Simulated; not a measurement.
## Data sheet: SiB2Os2 (DFT)

SiB2Os2:
Space group Cmmm (No. 65); a = 2.9096 Å, b = 13.1016 Å, c = 2.8107 Å, α = β = γ = 90.00°

```
atom  site  symmetry       x       y       z
----  ----  --------  ------  ------  ------
Si      2a       mmm  0.0000  0.0000  0.0000
Os      4j       m2m  0.5000  0.1333  0.5000
B       4i       m2m  0.0000  0.2125  0.0000
```
(The calculation used a cell of 5 atoms; values per cell refer to that cell.)

Space group Cmmm (No. 65); conventional cell a = 2.910 Å, b = 13.102 Å, c = 2.811 Å, α = 90.00°, β = 90.00°, γ = 90.00°.

Method: PBE (plane waves, PAW). The cell and atoms are relaxed at this level. Other levels are named where they apply.

### Cell and energy

- Volume per atom: 10.71 Å³
- Density: 13.33 g/cm³
- Formation energy from the elements (no fitted shifts): 0.18 eV/atom

### Electronic structure

* **Electronic character**: metallic (no gap)
* **Density of states at the Fermi level**: 0.36 states/eV per atom (mean over ±0.08 eV)

The start of the workflow was typed in or built on a structure type; neither database checked (COD, Materials Project) lists it. Its standing as an ambient phase is unchecked. Symmetry was held in the PBE relaxation; its stability against distortions is not shown here. The run is not spin-polarised. Its formation energy is positive at this level, so the cell may be metastable or incomplete. The references are the lowest solids computed at this level, not always the standard phases. Spin–orbit coupling is left out wherever it is not named.

Potentials: the earlier of the program's two PAW sets.
